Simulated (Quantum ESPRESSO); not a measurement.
**Electric field gradients in Cs₂NaScF₆**

```
Cs2NaScF6
1.0
    0.00000     4.49645     4.49645
    4.49645     0.00000     4.49645
    4.49645     4.49645     0.00000
Cs Na Sc F
2 1 1 6
Direct
  0.75000   0.75000   0.75000
  0.25000   0.25000   0.25000
  0.50000   0.50000   0.50000
  0.00000   0.00000   0.00000
  0.77144   0.22856   0.22856
  0.22856   0.77144   0.77144
  0.22856   0.77144   0.22856
  0.77144   0.22856   0.77144
  0.22856   0.22856   0.77144
  0.77144   0.77144   0.22856
```
Geometry: a computed entry of the Materials Project; it was not checked against measured cells. It is Cs2NaScF6 in Fm-3m; whether this form has been observed was not checked. Stability against distortions was not tested. The run has no spin polarisation.

Computed: field gradients by the PAW reconstruction of the field gradient on a scalar-relativistic PBE ground state (a modified build of Quantum ESPRESSO, JTH datasets), 30 Ha, k-mesh 5×5×5 through Γ.

```json
[
 {"site": "Cs (atoms 1, 2)", "site symmetry": "-43m", "Vzz (a.u.)": "0", "η_Q": "–", "∣C_Q∣ (MHz)": "0 (¹³³Cs)"},
 {"site": "Na (atom 3)", "site symmetry": "m-3m", "Vzz (a.u.)": "0", "η_Q": "–", "∣C_Q∣ (MHz)": "0 (²³Na)"},
 {"site": "Sc (atom 4)", "site symmetry": "m-3m", "Vzz (a.u.)": "0", "η_Q": "–", "∣C_Q∣ (MHz)": "0 (⁴⁵Sc)"},
 {"site": "F (atoms 5, 6, 7, 8, 9, 10)", "site symmetry": "4mm", "Vzz (a.u.)": "0.336", "η_Q": "0.00", "∣C_Q∣ (MHz)": "–"}
]
```

Quadrupole moments taken as inputs (sizes, barn, from the tables of PySCF and pymatgen): ¹³³Cs 0.00343, ²³Na 0.104, ⁴⁵Sc 0.22.

Principal values are ordered |Vxx| ≤ |Vyy| ≤ |Vzz|, η = (Vxx − Vyy)/Vzz, and C_Q = eQVzz/h is given by its size. Cores are frozen. Against all-electron runs on small test molecules, this scheme's |Vzz| missed by −6 to +4 % (−29 % in KF) on F.
